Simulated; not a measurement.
ZrP4Si2:
```yaml
crystal:
  lattice:
    - [3.61201, 0.00000, 0.00000]
    - [-1.80601, 3.12809, 0.00000]
    - [0.00000, 0.00000, 45.00000]
  atoms:
    - { symbol: P, position: [0.33333, 0.66667, 0.39429] }
    - { symbol: Si, position: [0.66667, 0.33333, 0.41571] }
    - { symbol: P, position: [0.66667, 0.33333, 0.46508] }
    - { symbol: Zr, position: [0.00000, 0.00000, 0.50000] }
    - { symbol: P, position: [0.33333, 0.66667, 0.53492] }
    - { symbol: Si, position: [0.33333, 0.66667, 0.58429] }
    - { symbol: P, position: [0.66667, 0.33333, 0.60571] }
```
The layer is periodic in x and y and isolated along z.

In-plane strain on the PBE-relaxed layer, atoms relaxed; the unnamed program at the PBE level (PAW). Strained cells keep their symmetry and size, so buckling under compression is not allowed; words on stability below refer to the unstrained layer.

```csv
strain x / y (%),ΔE (meV/atom),tension xx (N/m),tension yy (N/m),thickness (Å),work function (eV)
-2 / -2,8.3,-4.27,-4.27,9.64,4.98
-1 / 0,0.8,-1.55,-0.49,9.54,5.05
0 / 0,0.0,-0.01,-0.01,9.51,5.07
1 / 0,[?],[?],[?],[?],[?]
2 / 2,7.9,3.81,3.81,9.40,5.15
4 / 4,[?],[?],[?],[?],[?]
```

Problem. Complete the blanks.

Solution. 
- 4 / 4, ΔE (meV/atom): 30.9
- 4 / 4, tension xx (N/m): 7.19
- 4 / 4, tension yy (N/m): 7.19
- 4 / 4, thickness (Å): 9.30
- 4 / 4, work function (eV): 5.21
- 1 / 0, ΔE (meV/atom): 0.8
- 1 / 0, tension xx (N/m): 1.52
- 1 / 0, tension yy (N/m): 0.45
- 1 / 0, thickness (Å): 9.49
- 1 / 0, work function (eV): 5.09

Space group P-3m1 (MA2Z4 (octahedral core, outer Z over the far inner Z)-type). The layer was typed in or built on a layer type; whether it exists free-standing was not checked. The cell was relaxed with PBE under the symmetry of its start; whether a distortion lowers the energy is not shown. No spin polarisation was allowed.

Potentials: the later of the program's two PAW sets.
